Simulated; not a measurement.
# LaPb₃: relaxation

Launch command:

```bash
dft run input.yaml --threads 2 --pin off --max-ram 3584MiB --backend cpu --events-out ev --progress --plain --runs-dir out
```

The input file (plane waves):

```yaml
crystal:
  lattice:
    - [4.946411, 0.0, 0.0]
    - [0.0, 4.946411, 0.0]
    - [0.0, 0.0, 4.946411]
  atoms:
    - { symbol: La, position: [0.0, 0.0, 0.0] }
    - { symbol: Pb, position: [0.0, 0.5, 0.5] }
    - { symbol: Pb, position: [0.5, 0.0, 0.5] }
    - { symbol: Pb, position: [0.5, 0.5, 0.0] }
  symmetry: { tolerance: 0.0003 }
kpoints:
  mp_grid: { grid: [7, 7, 7], shift: [0, 0, 0] }
magnetization:
  spin_polarized: false
scf:
  occupations: { method: fermi_dirac }
  lower_state_search: "off"
hamiltonian:
  pseudopotentials: { kind: paw }
  xc: r2scan
basis:
  ecutwfc: 500
  fft_grid_basis: typed
relax:
  max_steps: 60
  cell: { p_target: 0.0 }
  f_tol: 0.03
output:
  forces: true
  stress: true
  eigenvalues: true
  bader: true
  populations: true
  elf: true
  write_potential: true
  volumetric_format: npy
  dos:
    e_range: [-12, 8]
    de: 0.05
    projected: { site_lists: { La: [La], Pb: [Pb] } }
  write_density: true
checkpoint:
  read: saved_state
```

Origin of the cell: a known structure type with other elements, at an estimated volume, so it need not be a known compound.

The smearing width isn't typed, so it takes its default of 0.1 eV.

The saved state is a converged single point of the same cell.

Steps («new basis» is an SCF on plane waves selected anew at the same cell):

```tsv
step	ΔF (meV/atom)	max force component (eV/Å)	P (GPa)	volume (Å³)	SCF iterations	step was
1	0.0	0.000	0.05	121.02	6	accepted
2	0.0	0.000	-0.02	121.19	6	accepted
3	0.0	0.000	-0.02	121.19	4	new basis
```

Step 1, with forces in eV/Å:

```xyz
4
Lattice="4.946 0.000 0.000 0.000 4.946 0.000 0.000 0.000 4.946" Properties=species:S:1:pos:R:3:forces:R:3 pbc="T T T" step=1
La    0.000    0.000    0.000    0.000    0.000    0.000
Pb    0.000    2.473    2.473    0.000    0.000    0.000
Pb    2.473    0.000    2.473    0.000    0.000    0.000
Pb    2.473    2.473    0.000    0.000    0.000    0.000
```

Step 3, with forces in eV/Å:

```xyz
4
Lattice="4.949 0.000 0.000 0.000 4.949 0.000 0.000 0.000 4.949" Properties=species:S:1:pos:R:3:forces:R:3 pbc="T T T" step=3
La    0.000    0.000    0.000    0.000    0.000    0.000
Pb    0.000    2.474    2.474    0.000    0.000    0.000
Pb    2.474    0.000    2.474    0.000    0.000    0.000
Pb    2.474    2.474    0.000    0.000    0.000    0.000
```

| Quantity | Value |
| --- | --- |
| Free energy lowered by | 0.0 meV/atom |
| Volume change | 0.14 % |
| Final pressure | -0.02 GPa |
| Relaxation steps listed | 3 |

Caveats: no moments, though an odd count or open d shells may carry them; no spin-orbit coupling, though heavy elements are present; the relaxation held the start's symmetry, so the end may be a saddle point.

Time: 25 s on 2 threads of Arm Neoverse V2, on a shared host, peak memory 0.73 GiB, from a saved density.
